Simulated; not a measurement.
CuO₂ and its competing phases

Level of theory: DFT PBE, scalar-relativistic, plane waves, PAW. Settings: cutoff 420 eV, Γ-centred meshes spaced at most about 0.3 Å⁻¹, and about 0.25 Å⁻¹ or finer for metals (2π included), Gaussian smearing. No spin polarisation.

Formation energies are uncorrected and refer to the elements' standard structures at the same level (O₂ as a molecule).

All energies are static (0 K, no zero-point motion). Weakly bound directions are ill-defined at this level, which has no dispersion term (CuO2 P6/mmm). In such compounds of Cu a zero gap at this level may well be an artefact, since no Hubbard U is applied. In CuO2 P6/mmm an odd number of electrons in the primitive cell allows no gap without spin; a larger cell or a magnetic state could open one.

The competitors are the elements and 9 reference phases of this chemical system (from databases or known types, among them Cu2O, Cu2O3, Cu3O, Cu3O2, Cu3O4, Cu4O3, Cu8O, CuO), relaxed at the same level; other known phases may be missing.

The candidate was reached from: random cell.

```cif
data_structure
_symmetry_space_group_name_H-M 'P6/mmm'
_symmetry_Int_Tables_number 191
_cell_length_a 3.5120
_cell_length_b 3.5120
_cell_length_c 4.5934
_cell_angle_alpha 90.000
_cell_angle_beta 90.000
_cell_angle_gamma 120.000
_cell_volume 49.06
loop_
_atom_site_label
_atom_site_type_symbol
_atom_site_symmetry_multiplicity
_atom_site_Wyckoff_symbol
_atom_site_fract_x
_atom_site_fract_y
_atom_site_fract_z
_atom_site_occupancy
Cu1 Cu 1 a 0.00000 0.00000 0.00000 1
O1 O 2 c 0.33333 0.66667 0.00000 1
```

Q: Into what would it decompose?

A: Its formation energy is 0.487 eV/atom. The lowest competing mixture at this composition is this:

```csv
phase,space group,source,share of atoms,ΔE_f (eV/atom)
O₂ gas,-,element,0.3333,0.000
CuO,Cccm (No. 66),Materials Project,0.6667,-0.570
```

The mixture lies at -0.380 eV/atom, and the candidate lies 0.87 eV/atom above it. The candidate matches no cell in the subsets of the Crystallography Open Database and the Materials Project at hand. Such a cell could exist only far from equilibrium. Shaken at random and relaxed again on a coarse mesh it fell by about 0.39 eV/atom, so it probably isn't a firm minimum. The Crystallography Open Database lists this formula in another space group (No. 69).
